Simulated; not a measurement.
MoAs$_{4}$Si$_{2}$:
```
CELL_PARAMETERS angstrom
      3.61752     0.00000     0.00000
     -1.80876     3.13286     0.00000
      0.00000     0.00000    46.00000
ATOMIC_POSITIONS crystal
  As 0.33333 0.66667 0.39211
  Si 0.66667 0.33333 0.41632
  As 0.66667 0.33333 0.46751
  Mo 0.00000 0.00000 0.50000
  As 0.66667 0.33333 0.53249
  Si 0.66667 0.33333 0.58368
  As 0.33333 0.66667 0.60789
```
Free-standing layer in the xy plane with vacuum along z and no interaction between images.

Relaxed with PBE.

Task: All from PBE (plane waves, PAW), unless another level is named. Give the hole effective mass with spin–orbit coupling, in the valley at K.

Result: 0.34 mₑ.

Task: Give the electron affinity (Kohn–Sham).

Result: 4.23 eV.

Task: And the band gap?

Result: 0.60 eV (direct).

Task: What about the electron effective mass, in the valley at K?

Result: 0.53 mₑ.

Space group P-6m2 (MA2Z4 (prismatic core, outer Z over the empty site)-type). The layer was typed in or built on a layer type; whether it exists free-standing was not checked. The cell was relaxed with PBE under the symmetry of its start; whether a distortion lowers the energy is not shown. The run is not spin-polarised. Spin–orbit coupling is left out wherever it is not named.

Potentials: the later of the program's two PAW sets.
